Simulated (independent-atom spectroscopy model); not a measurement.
Calculated: angle-resolved photoelectron peak ratio of a uniform film on a substrate, with effective attenuation lengths from TPP-2M inelastic mean free paths (nominal band gaps) corrected for elastic scattering by the single-scattering albedo, Dirac-Hartree-Slater cross sections, magic-angle geometry in the dipole approximation. Angles are from the surface normal. Film ZnSe (4.86 g/cm³) on Si (2.33 g/cm³), photon energy 1486.7 eV, peaks Zn 2p3/2 (film) and Si 2s (substrate).

Attenuation lengths: 0.908 nm for the film peak in the film, 2.13 nm for the substrate peak in the film and 2.75 nm in the substrate.

Question: The model is R = R∞·[1 − exp(−d/(L_f cos θ))]/exp(−d/(L_s cos θ)), with L_f and L_s the lengths of the film and substrate peaks in the film, and R∞ = 2.653 the ratio of the two bulk signals. How thick is the film?

| emission angle (°) | film/substrate ratio |
| --- | --- |
| 0 | 8.03 |
| 10 | 8.20 |
| 20 | 8.75 |
| 30 | 9.86 |
| 40 | 11.9 |
| 45 | 13.7 |
| 50 | 16.2 |
| 55 | 20.4 |

Answer: d = 2.5 nm. At normal emission 1 − exp(−d/L_f) = 0.936 and exp(−d/L_s) = 0.309, which gives R ≈ 8.03.
